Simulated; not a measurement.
## Notes on Li₂Se

```xyz
3
Lattice="0.0000 3.1202 3.1202 3.1202 0.0000 3.1202 3.1202 3.1202 0.0000" Properties=species:S:1:pos:R:3 pbc="T T T"
Se    0.0000    0.0000    0.0000
Li    1.5601    1.5601    1.5601
Li    4.6804    4.6804    4.6804
```

Single point with r2SCAN, no spin polarisation. Cutoff 500 eV, PAW datasets, 7×7×7 Γ-centred k mesh, methfessel-paxton filling (width 0.1937 eV).

Task: Is there a gap, and of what kind?

Result: The gap is 3.54 eV, indirect (the least direct gap found is 3.56 eV). A semilocal functional usually gives too small a gap.

Task: What is the formation energy?

Result: -1.40 eV an atom against the elements' usual phases (free molecules for gases, crystals otherwise, with no correction for O₂ or N₂), so it is bound against them; other compounds may still compete. Relaxing would lower it.

Task: Describe some of the short contacts.

Result: Se–Li at 2.70 Å: least valence density 0.09 e/Å³ and ELF 0.04 there, a closed-shell (ionic or weak) contact. Li–Li at 3.12 Å: least valence density 0.04 e/Å³ and ELF 0.05 there, a closed-shell (ionic or weak) contact. These are pseudo-fields; inside the PAW spheres they differ from the all-electron ones.

Task: How is the charge shared?

Result: Bader charges in e: Li +0.89, Se -1.78. In the mean Li gives up most and Se takes most.

Origin: a known structure type with other elements, at an estimated volume, so it need not be a known compound. 

Run time: the run behind this (3 atoms in its input) took 18 s on one thread (processor not recorded). The program was a development build.
